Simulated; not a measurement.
A run. Input:

Input:
```yaml
crystal:
  lattice:
    - [2.2699150832, -3.8175235749, 0.0]
    - [2.2699150832, 3.8175235749, 0.0]
    - [0.0, 0.0, 4.4811802269]
  atoms:
    - { symbol: Ga, position: [0.655487602, 0.344512398, 0.415859424] }
    - { symbol: Ga, position: [0.344512398, 0.655487602, 0.584140576] }
    - { symbol: Ga, position: [0.844512398, 0.155487602, 0.915859424] }
    - { symbol: Ga, position: [0.155487602, 0.844512398, 0.084140576] }
kpoints:
  mp_grid: { grid: [11, 11, 9] }
basis: { xc_grid: 2 }
hamiltonian:
  xc: pbe
  dispersion: d3bj
  pseudopotentials: { kind: paw }
scf:
  occupations: { method: gaussian, width: 0.1 }
relax:
  f_tol: 0.01
  max_steps: 60
  cell: { stress_tol: 0.015 }
output: { eigenvalues: true }
```

Output (shortened):

```
Pseudopotential: Ga, paw, valence charge 13
Functional definition: PBE
Crystal: 4 atoms, lattice volume = 77.663 Å³
Basis set: ecut = 420 eV, 1517 PW (Γ), exchange–correlation on 60×60×60 points (8 copies of the dense FFT grid, shifted against one another)
Bands: 32, of which v1, the nominal top of the filled ones, is band 26 counted from 1 (25 counted from 0)
Symmetry: 8 space group operations
Space group: Cmce (ITA 64), of the structure as read, at distance tolerance 4.3e-5 Å
k-points: 180 of 1089
SCF iter   1: F=—  HF=-15133.254220 eV  |F-HF|=—  |Δ(HF+E_count)|=         —  Δρ=1.46e-3  dr2=1.66e-3  ethr=1.77e-3  ⟨swp⟩=5.6  Hψ=22185  notcnv=0
preconditioner: auto → Kerker (q_TF=auto, 2.552 Å⁻¹)
SCF iter   2: F=—  HF=-15133.251835 eV  |F-HF|=—  |Δ(HF+E_count)|=   2.38e-3  Δρ=1.02e-3  dr2=7.71e-4  ethr=3.18e-6  ⟨swp⟩=2.0  Hψ=10835  notcnv=0
SCF iter   3: F=—  HF=-15133.251657 eV  |F-HF|=—  |Δ(HF+E_count)|=   1.78e-4  Δρ=5.68e-4  dr2=3.30e-4  ethr=1.48e-6  ⟨swp⟩=2.0  Hψ=9118  notcnv=0
SCF iter   4: F=—  HF=-15133.251674 eV  |F-HF|=—  |Δ(HF+E_count)|=   1.68e-5  Δρ=2.71e-4  dr2=5.49e-5  ethr=6.35e-7  ⟨swp⟩=3.0  Hψ=10215  notcnv=0
SCF iter   5: F=—  HF=-15133.251664 eV  |F-HF|=—  |Δ(HF+E_count)|=   1.05e-5  Δρ=1.56e-4  dr2=1.03e-5  ethr=1.06e-7  ⟨swp⟩=3.0  Hψ=10235  notcnv=0
SCF iter   6: F=—  HF=-15133.251660 eV  |F-HF|=—  |Δ(HF+E_count)|=   3.74e-6  Δρ=2.20e-5  dr2=3.12e-7  ethr=1.99e-8  ⟨swp⟩=2.0  Hψ=10096  notcnv=0
SCF iter   7: F=-15133.251660 eV  HF=-15133.251660 eV  |F-HF|=9.15e-8  |Δ(HF+E_count)|=   7.49e-8  Δρ=1.34e-5  dr2=7.49e-8  ethr=1.92e-10  ⟨swp⟩=7.7  Hψ=27239  notcnv=0
SCF 1 converged in 7 iterations: F = -15133.251660 eV  dr2 = 7.49e-8
relax step   1: F+E_penalty+E_count = -15133.25165982 eV  Δ(F+E_penalty+E_count) = +0.000e0 eV  max|allowed force component| = 2.435e-2 eV/Å  Δτ_max = 0.0000 Å  P = -0.044 GPa  Ω = 77.663 Å³  (7 SCF iters, dr2 threshold 1.00e-7 eV, accepted)
Crystal: 4 atoms, lattice volume = 77.581 Å³
iter 1 solved again at ethr=4.43e-8 eV; its pass at ethr=3.10e-3 eV (dr2=2.30e-5 eV) is discarded
SCF iter   1: F=—  HF=-15133.252226 eV  |F-HF|=—  |Δ(HF+E_count)|=         —  Δρ=2.49e-4  dr2=2.41e-5  ethr=4.43e-8  ⟨swp⟩=3.3  Hψ=31199  notcnv=0
preconditioner: auto → Kerker (q_TF=auto, 2.552 Å⁻¹)
SCF iter   2: F=—  HF=-15133.252228 eV  |F-HF|=—  |Δ(HF+E_count)|=   2.87e-6  Δρ=1.49e-4  dr2=1.06e-5  ethr=4.43e-8  ⟨swp⟩=1.0  Hψ=5760  notcnv=0
SCF iter   3: F=—  HF=-15133.252229 eV  |F-HF|=—  |Δ(HF+E_count)|=   3.55e-7  Δρ=3.12e-5  dr2=5.37e-7  ethr=2.03e-8  ⟨swp⟩=2.0  Hψ=10443  notcnv=0
SCF iter   4: F=-15133.252228 eV  HF=-15133.252228 eV  |F-HF|=1.13e-8  |Δ(HF+E_count)|=   3.91e-7  Δρ=1.80e-5  dr2=1.41e-7  ethr=5.18e-10  ⟨swp⟩=5.3  Hψ=25237  notcnv=0
SCF 2 converged in 4 iterations: F = -15133.252228 eV  dr2 = 1.41e-7
relax step   2: F+E_penalty+E_count = -15133.25222845 eV  Δ(F+E_penalty+E_count) = -5.686e-4 eV  max|allowed force component| = 2.076e-3 eV/Å  Δτ_max = 0.0023 Å  P = +0.021 GPa  Ω = 77.581 Å³  energy of the carried Pulay correction = +2.436e-5 eV  (4 SCF …
Crystal: 4 atoms, lattice volume = 77.603 Å³
iter 1 solved again at ethr=7.93e-8 eV; its pass at ethr=3.10e-3 eV (dr2=4.12e-5 eV) is discarded
SCF iter   1: F=—  HF=-15133.252540 eV  |F-HF|=—  |Δ(HF+E_count)|=         —  Δρ=2.81e-4  dr2=4.91e-5  ethr=7.93e-8  ⟨swp⟩=3.0  Hψ=31274  notcnv=0
preconditioner: auto → Kerker (q_TF=auto, 2.552 Å⁻¹)
SCF iter   2: F=—  HF=-15133.252540 eV  |F-HF|=—  |Δ(HF+E_count)|=   8.91e-7  Δρ=1.79e-4  dr2=2.30e-5  ethr=7.93e-8  ⟨swp⟩=1.0  Hψ=5760  notcnv=0
SCF iter   3: F=—  HF=-15133.252537 eV  |F-HF|=—  |Δ(HF+E_count)|=   2.51e-6  Δρ=2.72e-5  dr2=3.92e-7  ethr=4.43e-8  ⟨swp⟩=2.0  Hψ=6664  notcnv=0
SCF iter   4: F=—  HF=-15133.252537 eV  |F-HF|=—  |Δ(HF+E_count)|=   1.01e-7  Δρ=1.76e-5  dr2=1.28e-7  ethr=1.18e-10  ⟨swp⟩=6.0  Hψ=29013  notcnv=0
SCF iter   5: F=-15133.252537 eV  HF=-15133.252537 eV  |F-HF|=8.86e-9  |Δ(HF+E_count)|=   3.75e-8  Δρ=6.20e-6  dr2=2.68e-8  ethr=1.18e-10  ⟨swp⟩=4.0  Hψ=20582  notcnv=0
SCF 3 converged in 5 iterations: F = -15133.252537 eV  dr2 = 2.68e-8
relax step   3: F+E_penalty+E_count = -15133.25253700 eV  Δ(F+E_penalty+E_count) = -3.086e-4 eV  max|allowed force component| = 1.054e-3 eV/Å  Δτ_max = 0.0023 Å  P = -0.010 GPa  Ω = 77.603 Å³  energy of the carried Pulay correction = +1.782e-5 eV  (5 SCF …
Crystal: 4 atoms, lattice volume = 77.564 Å³
iter 1 solved again at ethr=4.35e-9 eV; its pass at ethr=3.10e-3 eV (dr2=2.26e-6 eV) is discarded
SCF iter   1: F=—  HF=-15133.252553 eV  |F-HF|=—  |Δ(HF+E_count)|=         —  Δρ=7.18e-5  dr2=2.20e-6  ethr=4.35e-9  ⟨swp⟩=3.6  Hψ=31705  notcnv=0
preconditioner: auto → Kerker (q_TF=auto, 2.552 Å⁻¹)
SCF iter   2: F=—  HF=-15133.252554 eV  |F-HF|=—  |Δ(HF+E_count)|=   1.20e-6  Δρ=4.27e-5  dr2=9.91e-7  ethr=4.24e-9  ⟨swp⟩=1.0  Hψ=5760  notcnv=0
SCF iter   3: F=—  HF=-15133.252554 eV  |F-HF|=—  |Δ(HF+E_count)|=   3.80e-8  Δρ=1.01e-5  dr2=6.12e-8  ethr=1.91e-9  ⟨swp⟩=3.0  Hψ=10540  notcnv=0
SCF iter   4: F=—  HF=-15133.252554 eV  |F-HF|=—  |Δ(HF+E_count)|=   5.11e-8  Δρ=5.86e-6  dr2=1.63e-8  ethr=1.18e-10  ⟨swp⟩=2.0  Hψ=10432  notcnv=0
SCF iter   5: F=-15133.252554 eV  HF=-15133.252554 eV  |F-HF|=1.66e-10  |Δ(HF+E_count)|=   2.68e-9  Δρ=1.16e-6  dr2=1.98e-9  ethr=4.80e-12  ⟨swp⟩=3.0  Hψ=22435  notcnv=0
SCF 4 converged in 5 iterations: F = -15133.252554 eV  dr2 = 1.98e-9
relax step   4: F+E_penalty+E_count = -15133.25255426 eV  Δ(F+E_penalty+E_count) = -1.726e-5 eV  max|allowed force component| = 6.887e-4 eV/Å  Δτ_max = 0.0009 Å  P = +0.016 GPa  Ω = 77.564 Å³  energy of the carried Pulay correction = +2.929e-5 eV  (5 SCF …
Crystal: 4 atoms, lattice volume = 77.589 Å³
iter 1 solved again at ethr=6.32e-10 eV; its pass at ethr=3.10e-3 eV (dr2=3.29e-7 eV) is discarded
SCF iter   1: F=—  HF=-15133.252547 eV  |F-HF|=—  |Δ(HF+E_count)|=         —  Δρ=1.72e-5  dr2=1.73e-7  ethr=6.32e-10  ⟨swp⟩=3.2  Hψ=31216  notcnv=0
preconditioner: auto → Kerker (q_TF=auto, 2.552 Å⁻¹)
SCF iter   2: F=—  HF=-15133.252548 eV  |F-HF|=—  |Δ(HF+E_count)|=   1.21e-6  Δρ=1.03e-5  dr2=6.39e-8  ethr=3.33e-10  ⟨swp⟩=2.0  Hψ=10443  notcnv=0
SCF iter   3: F=—  HF=-15133.252548 eV  |F-HF|=—  |Δ(HF+E_count)|=   2.32e-9  Δρ=3.79e-6  dr2=1.02e-8  ethr=1.23e-10  ⟨swp⟩=2.0  Hψ=10113  notcnv=0
SCF iter   4: F=-15133.252548 eV  HF=-15133.252548 eV  |F-HF|=1.82e-10  |Δ(HF+E_count)|=   6.12e-9  Δρ=1.21e-6  dr2=6.99e-10  ethr=2.55e-12  ⟨swp⟩=3.0  Hψ=26130  notcnv=0
SCF 5 converged in 4 iterations: F = -15133.252548 eV  dr2 = 6.99e-10
relax step   5: F+E_penalty+E_count = -15133.25254812 eV  Δ(F+E_penalty+E_count) = +6.137e-6 eV  max|allowed force component| = 3.956e-4 eV/Å  Δτ_max = 0.0001 Å  P = -0.001 GPa  Ω = 77.589 Å³  energy of the carried Pulay correction = +2.186e-5 eV  (4 SCF …
Crystal: 4 atoms, lattice volume = 77.589 Å³
Basis set: ecut = 420 eV, 1517 PW (Γ), exchange–correlation on 60×60×64 points (8 copies of the dense FFT grid, shifted against one another)
iter 1 solved again at ethr=4.25e-7 eV; its pass at ethr=3.10e-3 eV (dr2=2.21e-4 eV) is discarded
SCF iter   1: F=—  HF=-15133.252156 eV  |F-HF|=—  |Δ(HF+E_count)|=         —  Δρ=2.10e-4  dr2=7.15e-7  ethr=4.25e-7  ⟨swp⟩=2.3  Hψ=32964  notcnv=0
preconditioner: auto → Kerker (q_TF=auto, 2.552 Å⁻¹)
SCF iter   2: F=—  HF=-15133.252422 eV  |F-HF|=—  |Δ(HF+E_count)|=   2.65e-4  Δρ=1.07e-4  dr2=1.84e-7  ethr=1.38e-9  ⟨swp⟩=2.2  Hψ=10245  notcnv=0
SCF iter   3: F=—  HF=-15133.252514 eV  |F-HF|=—  |Δ(HF+E_count)|=   9.26e-5  Δρ=2.73e-6  dr2=9.95e-10  ethr=3.53e-10  ⟨swp⟩=1.6  Hψ=5921  notcnv=0
SCF iter   4: F=—  HF=-15133.252514 eV  |F-HF|=—  |Δ(HF+E_count)|=   4.00e-8  Δρ=8.49e-7  dr2=5.03e-10  ethr=1.91e-12  ⟨swp⟩=2.0  Hψ=10449  notcnv=0
SCF iter   5: F=—  HF=-15133.252514 eV  |F-HF|=—  |Δ(HF+E_count)|=  9.64e-10  Δρ=3.81e-7  dr2=1.95e-10  ethr=1.00e-12  ⟨swp⟩=2.2  Hψ=10448  notcnv=0
SCF iter   6: F=—  HF=-15133.252514 eV  |F-HF|=—  |Δ(HF+E_count)|=  1.09e-11  Δρ=1.79e-7  dr2=1.43e-11  ethr=1.00e-12  ⟨swp⟩=1.9  Hψ=6202  notcnv=0
SCF iter   7: F=-15133.252514 eV  HF=-15133.252514 eV  |F-HF|=1.82e-12  |Δ(HF+E_count)|=  7.28e-12  Δρ=8.45e-8  dr2=2.91e-12  ethr=1.00e-12  ⟨swp⟩=5.0  Hψ=24955  notcnv=0
SCF 6 converged in 7 iterations: F = -15133.252514 eV  dr2 = 2.91e-12
relax step   6: F+E_penalty+E_count = -15133.25251421 eV  Δ(F+E_penalty+E_count) = +3.391e-5 eV  max|allowed force component| = 4.118e-4 eV/Å  Δτ_max = 0.0000 Å  P = -0.001 GPa  Ω = 77.589 Å³  stress off target by 5.84e-3 GPa  SCF on the basis re-selected at …
basis re-selected at this cell: Δ(F+E_penalty+E_count) = +3.391e-5 eV, ΔP = +0.000 GPa vs the last step
the relaxation is at rest under the 8 symmetry operations that the run kept from its start: a minimum is not shown …
SCF converged after 7 iterations
Free energy (F): -15133.252514 eV
Harris-Foulkes:  -15133.252514 eV  (|F-HF|=1.82e-12)
Internal energy: -15133.247944 eV  (E = F + TS)
E sigma→0 (E₀):  -15133.250229 eV
Entropy (-TS):   -0.004570 eV (-1.143 meV/atom)
Fermi energy:    9.153564 eV
--- Per-component energies (eV) ---
  E_band       = -173.228044
  E_kinetic    = 461.884514
  E_local      = -7567.644050  (includes V_loc(G=0)·N_el)
  E_nonlocal   = 1690.574044
  E_hartree    = 3551.764374
  E_xc         = -277.859812
  E_vxc        = -233.486146  (∫ρ·V_xc dr)
  E_paw        = -7945.424172  (= ΣΔE_a)
  E_vpaw       = -1628.084610  (= ΣTr[D̂ρ^β])
  E_aug_tail   = -0.000417  (compensation charges beyond the density's cutoff)
  E_ewald      = -5045.346483
  E_disp       = -1.195941  (pairwise vdW)
  E_smearing   = -0.004570  (= −TS)
  E_closure    =  0.000000  (closes the sum)
  Σ components = -15133.252514   (vs F -15133.252514, Δ=0.00e0)
  [band-id]    e_kinetic+e_local+e_nonlocal+2·e_hartree+e_vxc+e_vpaw+e_augmentation_tail = -173.227918   (vs E_band -173.228044, Δ=1.25e-4)
--- Forces (eV/Å), atoms counted from 1 ---
  atom   1  Ga     0.00000000     0.00041181    -0.00010447
  atom   2  Ga     0.00000000    -0.00041181     0.00010447
  atom   3  Ga     0.00000000    -0.00041181    -0.00010447
  atom   4  Ga     0.00000000     0.00041181     0.00010447
  max |Σ_I F_I| component: 1.39e-17 eV/Å
--- Stress (GPa, compression-positive) ---
       -0.001402       0.000000       0.000000
        0.000000       0.003807       0.000000
        0.000000       0.000000      -0.005837
  P = ⅓ Tr σ = -0.0011 GPa (-0.011 kbar)
--- Band table (eV; the first three rows and the last of 180) ---
  k-point 0: bands = ["-5.9620", "-5.9551", "-5.9220", "-5.9047", "-5.8830", "-5.8602", "-5.7967", "-5.7459", "-5.7217", "-5.7010", "-5.6980", "-5.6870", "-5.6749", "-5.6360", "-5.6158", "-5.5619", "-5.5103", "-5.4982", "-5.4724", "-5.3892", "-1.9322", …
  k-point 1: bands = ["-5.9618", "-5.9556", "-5.9153", "-5.9102", "-5.8829", "-5.8557", "-5.7992", "-5.7707", "-5.7159", "-5.7065", "-5.6975", "-5.6791", "-5.6620", "-5.6291", "-5.6277", "-5.5510", "-5.5101", "-5.4976", "-5.4736", "-5.3931", "-1.8400", …
  k-point 2: bands = ["-5.9661", "-5.9371", "-5.9210", "-5.9154", "-5.8820", "-5.8526", "-5.8019", "-5.7847", "-5.7445", "-5.7385", "-5.6686", "-5.6620", "-5.6488", "-5.6263", "-5.6218", "-5.5315", "-5.5089", "-5.4972", "-5.4770", "-5.4052", "-1.5631", …
  k-point 179: bands = ["-5.9908", "-5.9691", "-5.9069", "-5.8979", "-5.8965", "-5.8808", "-5.8447", "-5.8181", "-5.7403", "-5.7077", "-5.6451", "-5.6388", "-5.6022", "-5.5896", "-5.5880", "-5.5654", "-5.5047", "-5.4922", "-5.4589", "-5.4420", "1.1480", …
--- Relaxed structure (5 steps of the walk, 5 accepted, 1 SCFs on fresh bases) ---
  F+E_penalty+E_count = -15133.25251421 eV   max|allowed force component| = 4.118e-4 eV/Å   (the final SCF, on the basis selected at the relaxed cell)
  cell:  # Å, volume = 77.5891 Å³
    - [2.2536538238023023, -3.817716448701501, 0.0]
    - [2.2536538238023023, 3.817716448701501, 0.0]
    - [0.0, 0.0, 4.5089986661176065]
  atoms:
    - { symbol: Ga, position: [0.655834368918291, 0.34416563108170894, 0.41677660529860044] }
    - { symbol: Ga, position: [0.34416563108170894, 0.655834368918291, 0.5832233947013997] }
    - { symbol: Ga, position: [0.844165631081709, 0.15583436891829106, 0.9167766052986005] }
    - { symbol: Ga, position: [0.15583436891829106, 0.844165631081709, 0.08322339470139957] }
```

Cost: about 2.0 core-minutes (a rough figure) on shared cores.

Symmetry was held in the PBE+D3(BJ) relaxation. The pairwise dispersion correction was not fitted to metals. Scalar-relativistic: spin–orbit coupling is off unless named, which matters more the heavier the elements.

Potentials: the later of the program's two PAW sets.

The program is a plane-wave DFT code.
